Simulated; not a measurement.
Problem. YIn (CsCl type, Pm-3m) is relaxed with plane-wave PAW PBE. What lattice parameters of the conventional cell result?

Solution. a = 3.768 Å.

The first step of the workflow began from a Materials Project structure, measured or hypothetical; the Crystallography Open Database files this formula in space group No. 221, but the cells were not matched. Its standing as an ambient phase is unchecked. The cell was relaxed with PBE under the symmetry of its start; whether a distortion lowers the energy is not shown. The run is not spin-polarised.

Potentials: the later of the program's two PAW sets.
